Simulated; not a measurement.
ZnPd (L1₀ or tetragonal B2, P4/mmm) is relaxed with PBE in a plane-wave PAW code. What lattice parameters of the conventional cell result?

a = 2.901 Å, c = 3.429 Å.

The first step of the workflow began from a Materials Project structure, measured or hypothetical; the Crystallography Open Database files this formula in space group No. 123, but the cells were not matched. Its standing as an ambient phase is unchecked. The PBE relaxation kept the symmetry of its start; whether a distortion lowers the energy is not shown. No spin polarisation was allowed. Axis ratios of metals converge slowly with the k-mesh, so a and c are less sure than the volume.

Potentials: the later of the program's two PAW sets.
